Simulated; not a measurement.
A starting guess for HfC:

```xyz
2
Lattice="0.0000 2.5198 2.5198 2.5198 0.0000 2.5198 2.5198 2.5198 0.0000" Properties=species:S:1:pos:R:3 pbc="T T T"
Hf     0.0000     0.0000     0.0000
C      1.2599     1.2599     1.2599
```

**Question.** What pressure does the unnamed program at the PBEsol level (PAW) find here?

**Answer.** -4.1 GPa.

**Question.** Cell and atoms are relaxed under the start's symmetry. What changes?

**Answer.** The volume shrinks by 2.6 % and the energy changes by -5 meV/atom; space group F-43m. Structure at the end of this first relaxation, on a coarse k-mesh:
```xyz
2
Lattice="0.0000 2.4977 2.4977 2.4977 0.0000 2.4977 2.4977 2.4977 0.0000" Properties=species:S:1:pos:R:3 pbc="T T T"
Hf     0.0000     0.0000     0.0000
C      1.2488     1.2488     1.2488
```

The start of the workflow was typed in or built on a structure type; neither database checked (COD, Materials Project) lists it. It is not the phase usual at ambient conditions (space group No. 225). Symmetry was held in the PBEsol relaxation; whether a distortion lowers the energy is not shown. No spin polarisation was allowed. Scalar-relativistic: spin–orbit coupling is off unless named, which matters more the heavier the elements.

Potentials: the earlier of the program's two PAW sets. The files were generated under PBE; for other functionals the program regenerates the frozen cores, and for LDA and PBEsol the local potential too.
